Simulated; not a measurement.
Relaxed ZrSi$_{2}$ (C49 type, space group Cmcm):

```yaml
crystal:
  lattice:
    - [1.84445, -7.43130, 0.00000]
    - [1.84445, 7.43130, 0.00000]
    - [0.00000, 0.00000, 3.66690]
  atoms:
    - { symbol: Si, position: [0.94829, 0.05171, 0.75000] }
    - { symbol: Si, position: [0.05171, 0.94829, 0.25000] }
    - { symbol: Si, position: [0.24980, 0.75020, 0.75000] }
    - { symbol: Si, position: [0.75020, 0.24980, 0.25000] }
    - { symbol: Zr, position: [0.60586, 0.39414, 0.75000] }
    - { symbol: Zr, position: [0.39414, 0.60586, 0.25000] }
```

In each cell atom 2 (Si, nearest neighbour Si at 2.392 Å; its periodic images, 3.7 Å or more away, move with it) moves by s·(1.000, 0.000, 0.000) (along Cartesian x), the rest being held.

Level of theory: r2SCAN (plane waves to 500 eV, PAW, scalar-relativistic). k mesh 11×11×10 (Γ-centred), Fermi-Dirac smearing 0.05 eV. Stress and pressure are positive under compression. With partly filled bands, energies and forces of such displacements shift with the k mesh and the smearing. F∥ is the force on the atom along that direction. F⊥ is the part of the force across the line. Relaxed ZrSi2 has the space group of a phase filed in the COD or a table of measured cells, and wasn't matched to it further. The PAW data are the program's earlier set. ZrSi2 is run without spin polarisation. ZrSi2 was relaxed with its symmetry unable to fall.

```
s (Å)   |F⊥| (eV/Å)  P (GPa)  F∥ (eV/Å)
------  -----------  -------  ---------
-0.720        1.909      8.0      6.139
-0.576            …      5.2      5.099
-0.432        0.751      3.0      3.916
-0.288        0.355        …      2.652
-0.144        0.098      0.3      1.333
0.000         0.008      0.0      0.000
0.144         0.098      0.3     -1.333
0.288         0.355        …     -2.652
0.432         0.751      3.0     -3.916
0.576             …      5.2     -5.099
0.720         1.909      8.0     -6.139
```

Task: Complete the blanks.

Result: 
- -0.576, |F⊥| (eV/Å): 1.275
- -0.288, P (GPa): 1.3
- 0.288, P (GPa): 1.3
- 0.576, |F⊥| (eV/Å): 1.275

(A displaced cell: forces are minus the slopes of the energy, force constants its curvatures, and phonons follow from these.)
